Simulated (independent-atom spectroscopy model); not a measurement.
Angle-resolved photoemission from 1.8 nm MgF₂ on InP

Calculated: angle-resolved photoelectron peak ratio of a uniform film on a substrate, with effective attenuation lengths from TPP-2M inelastic mean free paths (nominal band gaps) corrected for elastic scattering by the single-scattering albedo, Dirac-Hartree-Slater cross sections, magic-angle geometry in the dipole approximation. Angles are from the surface normal. Film MgF₂ (3.07 g/cm³) on InP (4.81 g/cm³), photon energy 1486.7 eV, peaks Mg 1s (film) and In 3d5/2 (substrate).

Attenuation lengths: 0.679 nm for the film peak in the film, 2.67 nm for the substrate peak in the film and 1.98 nm in the substrate.

The ratio is R = R∞·[1 − exp(−d/(L_f cos θ))]/exp(−d/(L_s cos θ)), with L_f and L_s the first two lengths and R∞ = 0.4480 the ratio of the bulk signals, which holds the third.

```csv
emission angle (°),film/substrate ratio
0,0.816
10,0.827
20,0.862
30,0.929
40,1.04
45,1.13
50,1.26
55,1.43
```
